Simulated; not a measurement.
MgVCuO₄: O-17 NMR of the central transition

Cell: a Materials Project structure (computed, not necessarily an observed phase), atoms as given.

Space group Cmcm (No. 63); a = 5.7961, b = 8.7824, c = 6.3399 Å.

```csv
site,Wyckoff,site symmetry,x,y,z
Mg,4a,2/m..,0.0000,0.0000,0.5000
V,4c,m2m,0.5000,0.1434,0.2500
Cu,4c,m2m,0.5000,0.8335,0.2500
O7,8g,..m,0.7531,0.0235,0.2500
O11,8f,m..,0.5000,0.2599,0.4711
```

One atom of each set is listed; the run and its k-mesh use a cell of 14 atoms with edges of 5.26, 5.26, 6.34 Å.

Computed with an electronic-structure code: DFT, r2SCAN, plane waves and PAW, scalar-relativistic, 500 eV cutoff, Γ-centred 5×5×4 k-points, Fermi–Dirac smearing 0.02 eV.

O-17 has I = 5/2 and Q = -25.58 mb (Pyykkö 2018); at 18.8 T its Larmor frequency is ν₀ = 108.6 MHz. Only the quadrupole interaction is simulated: positions count from each site's isotropic chemical shift, and J coupling is left out, as are shift anisotropy and dipolar coupling, which fast spinning averages.

(1) Give C_Q, η, the quadrupolar product P_Q = |C_Q|(1 + η²/3)^½, the second-order isotropic shift and the breadth of the pattern (fast magic-angle spinning) for each O site.

Answers

(1) 

```
site                                                         first shell  C_Q (MHz)     η  P_Q (MHz)  δ_QIS (ppm)  breadth (kHz)
  O7  1 V at 1.81 Å, 2 Mg at 2.15 Å, 1 Cu at 2.22 Å; also 1 Cu at 3.08 Å       1.70  0.73       1.85        -1.74          0.432
 O11                       1 V at 1.74 Å, 1 Cu at 1.95 Å, 1 Mg at 2.12 Å       1.87  0.94       2.12        -2.29          0.552
```

δ_QIS = −(ν_Q²/30ν₀²)[I(I+1) − 3/4](1 + η²/3) × 10⁶ ppm with ν_Q = 3|C_Q|/[2I(2I−1)]; it falls as 1/B₀² in ppm, and the breadth as 1/B₀ in kHz.

At this cell the r2SCAN pressure is -9 GPa, so with r2SCAN the cell would shrink if it were relaxed. The entry's cell may itself be off. The largest force is 1.1 eV/Å, so the atoms aren't at the calculated equilibrium and relaxing them would move these values.

Hardware: 1 thread of Arm Neoverse V1 (aarch64; 8 cores open to the job, memory cap 2.5 GiB, no GPU), a shared host with a load of 1.2 a core. Wall time 83 s, CPU time 82 s, peak memory 0.94 GiB.
